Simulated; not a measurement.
Ca3SbN:
```
CELL_PARAMETERS angstrom
      4.80312     0.00000     0.00000
      0.00000     4.80312     0.00000
      0.00000     0.00000     4.80312
ATOMIC_POSITIONS crystal
  Ca 0.00000 0.50000 0.50000
  Ca 0.50000 0.00000 0.50000
  Ca 0.50000 0.50000 0.00000
  Sb 0.00000 0.00000 0.00000
  N  0.50000 0.50000 0.50000
```

Relaxed with PBEsol.

### Question
Give charges and volumes of the independent atoms from Bader basins, plane-wave PAW PBEsol.

### Answer


```tsv
atom	Bader charge (e)	Bader volume (Å³)
Ca1	+1.31	14.3
Sb4	-1.97	48.9
N5	-1.96	19.0
```

Space group Pm-3m (anti-perovskite). The first step of the workflow began from a Materials Project structure, measured or hypothetical; the Crystallography Open Database copy checked does not list it. Its standing as an ambient phase is unchecked. Symmetry was held in the PBEsol relaxation; whether a distortion lowers the energy is not shown. Spin–orbit coupling is left out wherever it is not named.

Potentials: the later of the program's two PAW sets.
